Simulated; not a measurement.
### Question
Each is relaxed and computed with plane-wave PAW r²SCAN. Which is the only one with a gap?
A. ScB2, P6/mmm (Sc on 1a, B on 2d)
B. MgB2, P6/mmm (Mg on 1a, B on 2d)
C. BAs, Pm-3n (B on 6c, As on 6d)
D. LuAs, rock salt

### Answer
C, BAs, Pm-3n (B on 6c, As on 6d). BAs: gap 0.61 eV (indirect); LuAs: metal; ScB2: metal; MgB2: metal. Typed or built starts, not in the databases checked: BAs, Pm-3n (B on 6c, As on 6d). Not the usual ambient phase: BAs, Pm-3n (B on 6c, As on 6d). Standing as an ambient phase not checked: LuAs, rock salt; ScB2, P6/mmm (Sc on 1a, B on 2d). All cells were relaxed under the symmetry of their starts (and spin orders); stability against distortions was not tested throughout. Rows with no word on spin ran without spin polarisation. Scalar-relativistic: spin–orbit coupling is off unless named, which matters more the heavier the elements.

Potentials: the later of the program's two PAW sets.
